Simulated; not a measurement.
Values for one crystal, relaxed and computed with DFT-r²SCAN with PAW potentials; other levels are named.

| Property | Result |
|---|---|
| Volume per atom | 25.87 Å³ |
| Electronic character | metallic (no gap) |
| Pressure derivative B′ | 4.8 |
| Bulk modulus (Birch–Murnaghan fit) | 53.4 GPa |
| Density of states at the Fermi level | 0.70 states/eV per atom (mean over ±0.08 eV) |

Q: Which of these materials gives this?
(A) In3Pd5, Pbam (Pearson symbol oP16)
(B) ErAg, CsCl type
(C) LaInPt4, F-43m (La on 4a, In on 4d, Pt on 16e)
(D) PmIn3, Cu3Au type

A: D, PmIn3, Cu3Au type

Space group Pm-3m (Cu3Au type). The first step of the workflow began from a Materials Project structure, measured or hypothetical; the Crystallography Open Database copy checked does not list it. Its standing as an ambient phase is unchecked. The cell keeps a stress of up to 0.2 GPa. The r²SCAN relaxation kept the symmetry of its start; whether a distortion lowers the energy is not shown. The final state is ferromagnetic, the only order run, not a proven ground state. The cell computed holds one magnetic atom, so no antiferromagnetic order was within reach. The 4f shell is in the valence, and the state reached may lie above the lowest one. Other orbital occupations within this spin state were not tried. No Hubbard U is applied. Scalar-relativistic: spin–orbit coupling is off unless named, which matters more the heavier the elements.

Potentials: the later of the program's two PAW sets.
